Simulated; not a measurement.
In the unnamed program at the PBEsol level (PAW), ZnSnN₂ in the trigonal phase (R-3m; Zn on 3a, Sn on 3b, N on 6c) relaxes to a = 3.164 Å, c = 15.406 Å. Zn has 6 nearest neighbours from 2.26 Å (octahedral); Sn has 6 nearest neighbours from 2.21 Å (octahedral); N has 6 nearest neighbours from 2.21 Å (octahedral). Its formation energy from the elements is 0.19 eV/atom, with no fitted shifts.

It is gapped at this level: 0.68 eV (indirect). The screened hybrid HSE06 puts the gap at 1.90 eV. Gap from PBEsol with spin–orbit coupling: 0.68 eV. Electrons at the band edge weigh 0.23, 0.25, 0.62 mₑ (principal values). The hole mass is 0.28, 0.84, 18 mₑ (principal values).

An equation-of-state fit gives a bulk modulus of 182 GPa. The relaxed-ion elastic constants in GPa are C11 = 368, C12 = 122, C13 = 84.7, C14 = -56.1, C33 = 334, C44 = 13.6. Perturbation theory gives ε∞ = 9.43 (xx = yy), 9.00 (zz). Born charges are Zn +2.80, Sn +4.08, N -3.44 e. Without the LO–TO term the highest mode at Γ lies at 548 cm⁻¹.

The start of the workflow was typed in or built on a structure type; neither database checked (COD, Materials Project) lists it. Its standing as an ambient phase is unchecked. The cell was relaxed with PBEsol under the symmetry of its start. At this level the phase is mechanically unstable. Its formation energy is positive at this level, so the cell may be metastable or incomplete. The references are the lowest solids computed at this level, not always the standard phases (solids in place of the gases). Scalar-relativistic: spin–orbit coupling is off unless named, which matters more the heavier the elements.

Potentials: the earlier of the program's two PAW sets. The files were generated under PBE; for other functionals the program regenerates the frozen cores, and for LDA and PBEsol the local potential too.
